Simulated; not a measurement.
A starting guess for FeNi$_{3}$:

```
CELL_PARAMETERS angstrom
      3.54500     0.00000     0.00000
      0.00000     3.54500     0.00000
      0.00000     0.00000     3.54500
ATOMIC_POSITIONS crystal
  Fe 0.00000 0.00000 0.00000
  Ni 0.00000 0.50000 0.50000
  Ni 0.50000 0.00000 0.50000
  Ni 0.50000 0.50000 0.00000
```

Spin-polarised; directions of the starting spins, atom by atom: ↑ ↑ ↑ ↑.

What pressure does plane-wave PAW r²SCAN find here?

-5.4 GPa.

Cell and atoms are relaxed under the start's symmetry. What changes?

The volume shrinks by 2.6 % and the energy changes by -5 meV/atom; space group Pm-3m. Structure at the end of this first relaxation, on a coarse k-mesh:
```
CELL_PARAMETERS angstrom
      3.51373     0.00000     0.00000
      0.00000     3.51373     0.00000
      0.00000     0.00000     3.51373
ATOMIC_POSITIONS crystal
  Fe 0.00000 0.00000 0.00000
  Ni 0.00000 0.50000 0.50000
  Ni 0.50000 0.00000 0.50000
  Ni 0.50000 0.50000 0.00000
```

Symmetry was held in the r²SCAN relaxation. The runs shown start from the spins given; the last run of the workflow is ferromagnetic, chosen from 3 collinear starts compared on coarse meshes (ties went to the first, and starts can fall back to one state), not a proven ground state. Textbook magnetic order: ferromagnetic.

Potentials: the later of the program's two PAW sets.
